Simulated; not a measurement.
# ThIn in the CrB-type structure

Computed with an electronic-structure code (plane waves, PAW, 420 eV cutoff): PBEsol, scalar-relativistic, no spin polarisation, 8×8×8 k-mesh, Gaussian smearing of 0.05 eV; PAW files: the program's generated set soft_2.

```xyz
4
Lattice="2.2806 -5.8528 0.0000 2.2806 5.8528 0.0000 0.0000 0.0000 4.3679" Properties=species:S:1:pos:R:3 pbc="T T T"
Th    2.2806   -4.1776    1.0920
Th    2.2806    4.1776    3.2759
In    2.2806   -0.9403    1.0920
In    2.2806    0.9403    3.2759
```

This is a trial structure; measured cells of the compound in the Crystallography Open Database are in space group Pbcm.

The cell above was scaled in volume, and shape and atoms were relaxed at each volume within its symmetry. Energies are counted from the cell above.

The cell is relaxed to zero pressure at this level.

```
V (Å³/atom)  ΔE (meV/atom)  P from the stress (GPa)
     27.985          12.17                     3.43
     28.568           2.95                     1.64
     29.151           0.00                     0.02
     29.734           2.64                    -1.44
     30.318          10.25                    -2.75
```

Question: Do the energies and the pressures agree? Compare −ΔE/ΔV between neighbouring points (1 meV/Å³ = 0.1602 GPa) with the mean of their pressures.

Answer: 
```csv
interval (Å³/atom),−ΔE/ΔV (GPa),mean P (GPa)
27.99 to 28.57,2.5,2.5
28.57 to 29.15,0.8,0.8
29.15 to 29.73,-0.7,-0.7
29.73 to 30.32,-2.1,-2.1
```
They differ by 0.02 GPa at most.

Question: What do the two routes give for V0, B0 and B0′?

Answer: A third-order Birch–Murnaghan fit of the energies: V0 = 29.16 Å³/atom, B0 = 77 GPa, B0′ = 4.8. A polynomial of P in ln V, with B = −dP/d ln V at P = 0: V0 = 29.16 Å³/atom, B0 = 77 GPa, B0′ = 4.3. B0′ isn't converged to its last digit.

B0·V0 = 76.6 GPa × 29.16 Å³ = 13.94 eV/atom sets the scale: near the minimum ΔE ≈ ½ B0 V0 x², with x = V/V0 − 1, and a pressure of 0.8 GPa squeezes the volume by about 1 %. At the ends of the curve: x = −4.0 % predicts 11.2 meV/atom and the run gives 12.2; x = +4.0 % predicts 11.1 meV/atom and the run gives 10.2. The lopsidedness is anharmonic: atoms resist being pushed together more than being pulled apart.

Spin–orbit coupling, which matters for such heavy elements, is left out. The run is a metal.

Wall time of the runs with 4 atoms in the input, where recorded: PBEsol fixed-volume relaxation (4 runs), 18 to 22 s each; PBEsol single point, 26 s. They ran on 4 threads (processor not recorded). Launch command: `dft run input.yaml --threads 4 --pin off --max-ram 4096MiB --backend cpu --events-out ev --progress --plain --runs-dir out`. Each time covers all that its run computed. The program was a development build.
